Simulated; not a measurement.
SrAg$_{5}$:
```yaml
crystal:
  lattice:
    - [5.75416, 0.00000, 0.00000]
    - [-2.87708, 4.98325, 0.00000]
    - [0.00000, 0.00000, 4.66953]
  atoms:
    - { symbol: Sr, position: [0.00000, 0.00000, 0.00000] }
    - { symbol: Ag, position: [0.66667, 0.33333, 0.00000] }
    - { symbol: Ag, position: [0.33333, 0.66667, 0.00000] }
    - { symbol: Ag, position: [0.50000, 0.00000, 0.50000] }
    - { symbol: Ag, position: [0.50000, 0.50000, 0.50000] }
    - { symbol: Ag, position: [0.00000, 0.50000, 0.50000] }
```

Relaxed with PBE. Special points in fractions of this cell's reciprocal vectors: Γ (0.000, 0.000, 0.000); M (0.500, 0.000, 0.000); K (0.333, 0.333, 0.000); A (0.000, 0.000, 0.500); L (0.500, 0.000, 0.500); H (0.333, 0.333, 0.500).

List the band energies nearest the Fermi level at these points for DFT-PBE with PAW potentials.

In eV from the Fermi level; about four levels below and three above (degenerate sets whole), none deeper than 8.9 eV; points with the same levels are listed once.

| k | below | above |
|---|---|---|
| Γ | -3.00 -3.00 -2.95 -0.38 | 0.42 0.42 0.68 |
| M | -3.66 -3.00 -0.40 -0.18 | 1.55 2.36 2.83 |
| K | -3.37 -3.37 -3.00 -2.37 | 1.76 2.28 2.28 |
| A | -3.43 -3.01 -3.01 -2.95 | 0.30 0.30 0.34 |
| L | -3.01 -2.09 -2.00 -1.49 | 1.14 1.15 1.22 |
| H | -1.51 -1.51 -0.11 -0.03 | 3.53 3.53 3.54 3.54 |

Space group P6/mmm. The workflow started from a Materials Project entry (that database holds measured and hypothetical structures alike); the Crystallography Open Database files this formula in space group No. 191, but the cells were not matched. Its standing as an ambient phase is unchecked. The cell was relaxed with PBE under the symmetry of its start; whether a distortion lowers the energy is not shown. The run is not spin-polarised. Scalar-relativistic: spin–orbit coupling is off unless named, which matters more the heavier the elements.

Potentials: the later of the program's two PAW sets.
